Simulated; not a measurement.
Yb:
```
CELL_PARAMETERS angstrom
      0.00000     2.59955     2.59955
      2.59955     0.00000     2.59955
      2.59955     2.59955     0.00000
ATOMIC_POSITIONS crystal
  Yb 0.00000 0.00000 0.00000
```

Relaxed with r²SCAN. Special points in fractions of this cell's reciprocal vectors: Γ (0.000, 0.000, 0.000); X (0.500, 0.000, 0.500); U (0.625, 0.250, 0.625); K (0.375, 0.375, 0.750); L (0.500, 0.500, 0.500); W (0.500, 0.250, 0.750).

Task: List the band energies nearest the Fermi level at these points for the unnamed program at the r²SCAN level (PAW).

Result: In eV from the Fermi level; about four levels below and three above (degenerate sets whole), none deeper than 8.9 eV; points with the same levels are listed once.

```json
[
 {"k": "Γ", "below": "-0.39 -0.39 -0.39 -0.33 -0.33 -0.33", "above": "3.21 3.21 3.21"},
 {"k": "X", "below": "-0.39 -0.32 -0.32 -0.30", "above": "0.15 1.78 7.09"},
 {"k": "U", "below": "-0.39 -0.31 -0.30 -0.18", "above": "0.17 1.30 4.91"},
 {"k": "L", "below": "-0.41 -0.33 -0.30 -0.30", "above": "0.30 2.93 2.93"},
 {"k": "W", "below": "-0.37 -0.37 -0.30 -0.02", "above": "0.85 0.85 3.28"}
]
```

Space group Fm-3m (fcc (Cu type)). The r²SCAN relaxation kept the symmetry of its start. The workflow began spin-polarised and lost its moments. The volume moved by -15 % from the start of the relaxation. The 4f shell is in the valence. No Hubbard U is applied. Spin–orbit coupling is left out wherever it is not named.

Potentials: the later of the program's two PAW sets.
